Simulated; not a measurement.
Y$_{2}$F:
```xyz
3
Lattice="1.8244 1.0533 5.8094 -1.8244 1.0533 5.8094 0.0000 -2.1066 5.8094" Properties=species:S:1:pos:R:3 pbc="T T T"
Y      0.0000     0.0000    13.0943
Y      0.0000     0.0000     4.3340
F      0.0000     0.0000     0.0000
```

Relaxed with PBE. Special points in fractions of this cell's reciprocal vectors: Γ (0.000, 0.000, 0.000); T (0.500, 0.500, 0.500); H2 (0.811, 0.189, 0.500); H0 (0.500, -0.189, 0.189); L (0.500, 0.000, 0.000); S0 (0.344, -0.344, 0.000); S2 (0.656, 0.000, 0.344); F (0.500, 0.000, 0.500).

Problem. List the band energies nearest the Fermi level at these points for PBE in a plane-wave PAW code.

Solution. In eV from the Fermi level; about four levels below and three above (degenerate sets whole), none deeper than 8.9 eV; points with the same levels are listed once.

| k | below | above |
|---|---|---|
| Γ | -7.81 -7.81 -3.71 -0.79 | 1.29 1.29 1.42 |
| T | -7.81 -7.81 -2.40 -1.69 | 0.68 1.12 1.63 1.63 |
| H2 | -7.83 -0.54 -0.41 -0.21 | 0.98 1.08 2.34 |
| L | -7.86 -7.84 -0.96 -0.72 | 0.19 0.44 2.09 2.09 |
| S0 | -7.83 -0.58 -0.29 -0.18 | 0.95 0.98 2.40 |
| F | -7.85 -7.85 -1.22 -0.90 -0.88 | 1.92 2.06 2.50 |

Space group R-3m. The start of the workflow was typed in or built on a structure type; neither database checked (COD, Materials Project) lists it. Whether it is the stable phase at ambient conditions was not checked. The cell was relaxed with PBE under the symmetry of its start; whether a distortion lowers the energy is not shown. The run is not spin-polarised. With an odd number of electrons in the cell and no spin polarisation, the count alone makes it a metal. Spin–orbit coupling is left out wherever it is not named.

Potentials: the earlier of the program's two PAW sets.
